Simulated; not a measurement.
Data sheet: RbHO (DFT)

RbHO:
```xyz
6
Lattice="4.1468 0.0000 0.0000 0.0000 4.1189 0.0000 -1.4840 0.0000 5.7703" Properties=species:S:1:pos:R:3 pbc="T T T"
Rb     0.2926     1.0297     1.6727
Rb     2.3701     3.0892     4.0976
H      0.6009     1.0297     5.3199
H      2.0619     3.0892     0.4504
O      0.2113     1.0297     4.4272
O      2.4515     3.0892     1.3431
```

Space group P2_1/m (No. 11); conventional cell a = 4.147 Å, b = 4.119 Å, c = 5.958 Å, α = 90.00°, β = 104.42°, γ = 90.00°.

Method: DFT-PBEsol with PAW potentials. Geometry: relaxed at this level of theory. Other levels are named where they apply.

**Cell and energy**

```yaml
volume_per_atom: 16.43 Å³
density: 3.45 g/cm³
Formation energy from the elements (no fitted shifts): -1.30 eV/atom
```

**Electronic structure**

```yaml
band_gap: 3.20 eV (indirect)
valence_band_maximum: at B (k = 0.000, 0.000, 0.500 in fractions of the reciprocal vectors)
conduction_band_minimum: at Γ
smallest_direct_gap_on_the_standard_path: 3.27 eV
electron_effective_mass: 0.41, 0.41, 0.45 mₑ (principal values)
Electron effective mass with spin–orbit coupling: 0.41, 0.41, 0.45 mₑ (principal values)
hole_effective_mass: 0.91, 2.5, 9.0 mₑ (principal values)
Hole effective mass with spin–orbit coupling: 0.91, 2.4, 9.0 mₑ (principal values)
HSE06 gap on the PBEsol cell: 4.98 eV
Gap with spin–orbit coupling: 3.20 eV
```

**Mechanics**

```yaml
Bulk modulus (Birch–Murnaghan fit): 16.4 GPa
Pressure derivative B′: 10.1
Elastic constants (relaxed ions, GPa): C11 = 43.2, C22 = 37.4, C33 = 27.8, C12 = 18.2, C13 = 10.1, C23 = 7.1, C44 = -0.1, C55 = 6.8, C66 = 20.0, C15 = -0.1, C25 = -2.6, C35 = 1.7, C46 = -0.6
mechanical_stability: marginal (the smallest eigenvalue of C is near zero)
```

**Dielectric response**

```yaml
Electronic dielectric constant ε∞ (DFPT): 2.55 (xx), 2.63 (yy), 2.50 (zz)
Born charges (a third of the trace): Rb +1.19, H +0.24, O -1.43 e
```

**Charges**

```yaml
bader_charges: Rb +0.82, H +0.49, O -1.31 e
```

The first step of the workflow began from a Materials Project structure, measured or hypothetical; the Crystallography Open Database copy checked does not list it. Its standing as an ambient phase is unchecked. The PBEsol relaxation kept the symmetry of its start; whether a distortion lowers the energy is not shown. The references are the lowest solids computed at this level, not always the standard phases (solids in place of the gases). Scalar-relativistic: spin–orbit coupling is off unless named, which matters more the heavier the elements.

Potentials: the later of the program's two PAW sets.
